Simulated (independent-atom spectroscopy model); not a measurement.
Simulated ion backscattering from a thin film (Rutherford cross sections with L'Ecuyer screening, mean atomic weights, no energy loss or resonances); ideal resolution, and atoms about as light as the ion give no peak. Conditions: 1.5 MeV ⁴He ions, scattering angle 120°.

Question: Every element of the compound shows at least one peak. Which elements are present, and in what ratio?

```tsv
energy (keV)	relative intensity
695	4.2
1223	25.2
1288	40.1
1308	100.0
```

In this model the signal per atom, relative to the largest, is 0.0416 for the peak at 695, 0.505 for the peak at 1223, 0.801 for the peak at 1288, 1.00 for the peak at 1308.

Answer: Sr₂CoSeO₂. Assignments: 695 O, 1223 Co, 1288 Se, 1308 Sr. Intensity over signal per atom gives O 4.2/0.0416 ≈ 100, Co 25.2/0.505 ≈ 50, Se 40.1/0.801 ≈ 50, Sr 100.0/1.00 ≈ 100, in the ratio 2 : 1 : 1 : 2.
